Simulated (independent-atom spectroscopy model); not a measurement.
## AlH₃: microprobe k-ratios

Material: AlH₃, density 1.493 g/cm³ (from a cell in the Crystallography Open Database). k-ratios are calculated against notional pure-element standards by Monte Carlo with 8000 tracks; absorption is included, secondary fluorescence is not, and H to Be give no line.

Beam 15 keV at normal incidence, take-off angle 52.5°.

```tsv
line	mass share (%)	k-ratio	k / mass fraction	escaping fraction	mean depth (nm)
Al Kα	89.9	0.779	0.87	0.93	1100
```

Run: 0.44 s of CPU time on 1 thread of Intel(R) Xeon(R) Processor @ 2.60GHz (shared host), peak memory 0.87 GiB. The time includes the standards where they had not yet been cached.
